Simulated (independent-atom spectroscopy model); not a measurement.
Peak areas are calculated for a homogeneous solid (computed cross sections, dipole angular factors, TPP-2M paths, tabulated binding energies of the elements, no chemical shifts). The TPP-2M gap parameter is set to 0, which shortens the paths if the solid is an insulator. Listed are full shells bound by more than 14 eV, with kinetic energy above 150 eV and area above 1 % of the strongest (a doublet is listed only if both partners pass the cuts on binding and kinetic energy, and then whole if its stronger partner passes 1 %); Auger lines and the 2s levels of N, O and F are left out, and shallow levels are bands in real solids. Conditions: photon energy 1486.7 eV, 90° between source and analyser; density 5.783 g/cm³.

Problem. Every element of the compound shows at least one peak. Which elements are present, and in what ratio?

```
binding energy (eV)  relative intensity
               41.7                 5.8
               64.5                12.2
               83.1                 5.0
               99.9                97.3
              104.0                76.4
              127.0                 5.3
              141.2                 9.0
              146.2                 4.6
              162.5                13.4
              163.6                 6.9
              200.0                 4.5
              202.0                 2.3
              204.7                 4.6
              230.9                19.7
              270.0                 5.7
              358.8               100.0
              378.2                66.0
              576.6                44.0
              680.2                14.2
              802.2                12.5
```

In this model the signal per atom, relative to the largest, is 0.270 for the peak at 141.2, 1.00 for the peak at 358.8, 0.148 for the peak at 230.9, 0.170 for the peak at 270.0.

Solution. Hg₃AsS₄Cl. Assignments: 41.7 As 3d, 64.5 Hg 5p3/2, 83.1 Hg 5p1/2, 99.9 Hg 4f7/2, 104.0 Hg 4f5/2, 127.0 Hg 5s, 141.2 As 3p3/2, 146.2 As 3p1/2, 162.5 S 2p3/2, 163.6 S 2p1/2, 200.0 Cl 2p3/2, 202.0 Cl 2p1/2, 204.7 As 3s, 230.9 S 2s, 270.0 Cl 2s, 358.8 Hg 4d5/2, 378.2 Hg 4d3/2, 576.6 Hg 4p3/2, 680.2 Hg 4p1/2, 802.2 Hg 4s. Intensity over signal per atom gives As 9.0/0.270 ≈ 33, Hg 100.0/1.00 ≈ 100, S 19.7/0.148 ≈ 130, Cl 5.7/0.170 ≈ 33, in the ratio 1 : 3 : 4 : 1.
